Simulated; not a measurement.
W2NTe2:
```xyz
5
Lattice="3.2521 0.0000 0.0000 -1.6260 2.8164 0.0000 0.0000 0.0000 39.0000" Properties=species:S:1:pos:R:3 pbc="T T F"
Te     0.0000     0.0000    16.2721
W      1.6260     0.9388    18.3282
N      0.0000     0.0000    19.5000
W      0.0000     1.8776    20.6718
Te     0.0000     0.0000    22.7279
```
Free-standing layer in the xy plane with vacuum along z and no interaction between images.

Relaxed with PBE.

**Question.** All from DFT-PBE with PAW potentials, unless another level is named. Give the electronic character.

**Answer.** metallic.

**Question.** Predict the work function.

**Answer.** 3.59 eV.

**Question.** And the gap with spin–orbit coupling?

**Answer.** none.

Space group P-3m1 (M2XT2 MXene (hcp sites)-type). The layer was typed in or built on a layer type; whether it exists free-standing was not checked. The PBE relaxation kept the symmetry of its start; whether a distortion lowers the energy is not shown. The workflow began spin-polarised and lost its moments. Scalar-relativistic: spin–orbit coupling is off unless named, which matters more the heavier the elements.

Potentials: the later of the program's two PAW sets.
